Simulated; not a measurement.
KNbO₃ (tetragonal-perovskite type, space group P4mm)

```
KNbO3
1.0
    3.99247     0.00000     0.00000
    0.00000     3.99247     0.00000
    0.00000     0.00000     4.22404
Nb K O
1 1 3
Direct
  0.50000   0.50000   0.45872
  0.00000   0.00000   0.94107
  0.50000   0.50000   0.89275
  0.50000   0.00000   0.40673
  0.00000   0.50000   0.40673
```

The relaxed cell is deformed in two ways at once: its volume V is scaled, and at that volume it is stretched along z (the c axis of the conventional cell) so that c/a changes. Fractional atomic positions are held.

Level of theory: PBE (plane waves to 420 eV, PAW, scalar-relativistic). k mesh 8×8×8 (Γ-centred), Fermi-Dirac smearing 0.05 eV. Compression counts positive. Points where atoms come too close for the PAW data are left out (x in tables, blank in figures). As the atoms are clamped, bonds stretch with the cell, which overstates energies and stresses. KNbO3 is run without spin polarisation. KNbO3 was relaxed with its symmetry unable to fall. This is a high-temperature form of KNbO3.

At one point of the scan the stress tensor (GPa) is:

```
   -2.7      0.0      0.0
    0.0     -2.7      0.0
    0.0      0.0     13.8
```

Question: Which point is it?
A) V/V₀ = 0.960, (c/a)/(c/a)₀ = 0.973
B) V/V₀ = 0.973, (c/a)/(c/a)₀ = 0.947
C) V/V₀ = 0.987, (c/a)/(c/a)₀ = 0.947
D) V/V₀ = 1.027, (c/a)/(c/a)₀ = 0.947

Answer: C, V/V₀ = 0.987, (c/a)/(c/a)₀ = 0.947

(Under strain, the slope of the energy per volume gives the stress and its curvature an elastic modulus.)
